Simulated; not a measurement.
## Li₃Ge: reading a single point

```
CELL_PARAMETERS angstrom
4.68079 0.00000 0.00000
0.00000 4.68079 0.00000
0.00000 0.00000 4.68079
ATOMIC_POSITIONS crystal
Li 0.25000 0.00000 0.50000
Li 0.50000 0.75000 0.00000
Li 0.75000 0.00000 0.50000
Li 0.50000 0.25000 0.00000
Li 0.00000 0.50000 0.75000
Li 0.00000 0.50000 0.25000
Ge 0.00000 0.00000 0.00000
Ge 0.50000 0.50000 0.50000
```

Single point with PBE, no spin polarisation. Cutoff 420 eV, PAW datasets, 7×7×7 Γ-centred k mesh, fermi-dirac filling (width 0.1 eV).

**Stress.** The pressure is 8.9 GPa (compression positive), so with the atoms held at these fractions the cell would first expand.
**Formation energy.** -0.21 eV an atom against the elements' usual phases (free molecules for gases, crystals otherwise, with no correction for O₂ or N₂), so it is bound against them; other compounds may still compete. Relaxing would lower it.
**Charges.** Bader charges in e: Li +0.80, Ge -2.39. In the mean Li gives up most and Ge takes most.
**Contacts.** Li–Li at 2.34 Å: least valence density 0.07 e/Å³ and ELF 0.10 there. Li–Ge at 2.62 Å: least valence density 0.12 e/Å³ and ELF 0.04 there. These are pseudo-fields; inside the PAW spheres they differ from the all-electron ones.
**Electronic structure.** It is a metal, with about 2.9 states/eV a cell as the mean within 0.25 eV of the Fermi level, mostly Ge p (84 %).

Origin: a known structure type with other elements, at an estimated volume, so it need not be a known compound.

Time and hardware: the run behind this (8 atoms in its input) took 51 s of wall time on one thread (processor not recorded). The program was a development build.
